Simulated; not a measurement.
With the unnamed program at the PBEsol level (PAW), ZrO₂ in the orthorhombic phase (Pnma; Zr on 4c, O on 4c, O on 4c) relaxes to a = 7.646 Å, b = 3.425 Å, c = 5.394 Å. O on 4c has 3 nearest neighbours from 2.06 Å (trigonal pyramidal). Its formation energy from the elements is -3.45 eV/atom, with no fitted shifts.

The Kohn–Sham gap is 4.14 eV (indirect). The screened hybrid HSE06 puts the gap at 5.86 eV. Gap from PBEsol with spin–orbit coupling: 4.14 eV. Electrons at the band edge weigh 1.1, 1.5, 3.5 mₑ (principal values).

The bulk modulus is 163 GPa.

The first step of the workflow began from a Materials Project structure, measured or hypothetical; the Crystallography Open Database copy checked does not list it. It is not the phase usual at ambient conditions (space group No. 14). Symmetry was held in the PBEsol relaxation; whether a distortion lowers the energy is not shown. No spin polarisation was allowed. The references are the lowest solids computed at this level, not always the standard phases (solids in place of the gases). Spin–orbit coupling is left out wherever it is not named.

Potentials: the later of the program's two PAW sets.
